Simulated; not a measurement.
# B4C and its competing phases

Level of theory: DFT PBE, scalar-relativistic, plane waves, PAW. Settings: cutoff 420 eV, Γ-centred meshes spaced at most about 0.3 Å⁻¹, and about 0.25 Å⁻¹ or finer for metals (2π included), Gaussian smearing. No spin polarisation.

Energies over the elements count from the elements' standard structures at the same level, with no fitted energy shifts.

These are static total energies at zero pressure. The reference form of C is held partly by dispersion forces, which this level lacks.

The competitors are the elements and 3 reference phases of this chemical system (from databases or known types: B13C2, B4C, B6C), relaxed at the same level; other known phases may be missing.

The candidate was reached from: Co4H type (P-3m1).

```yaml
crystal:
  lattice:
    - [2.76650, 0.00000, 0.00000]
    - [-1.38325, 2.39586, 0.00000]
    - [0.00000, 0.00000, 4.94099]
  atoms:
    - { symbol: B, position: [0.33333, 0.66667, 0.83374] }
    - { symbol: B, position: [0.33333, 0.66667, 0.48364] }
    - { symbol: B, position: [0.66667, 0.33333, 0.16626] }
    - { symbol: B, position: [0.66667, 0.33333, 0.51636] }
    - { symbol: C, position: [0.00000, 0.00000, 0.00000] }
```

Problem. Where does it stand against these competitors?

Solution. Not the lowest form: another structure of the same formula lies lower. Its formation energy is 0.794 eV/atom. The lowest competing phase at this composition is this:

| phase | space group | source | share of atoms | ΔE_f (eV/atom) |
| --- | --- | --- | --- | --- |
| B4C | Cm (No. 8) | Materials Project | 1.0000 | -0.100 |

The candidate lies 0.89 eV/atom above this phase. The candidate matches no cell in the subsets of the Crystallography Open Database and the Materials Project at hand. The margin is far too high for a likely synthesis. The Crystallography Open Database lists this formula in another space group (No. 166). It holds B–B nets (shortest 1.61 Å).
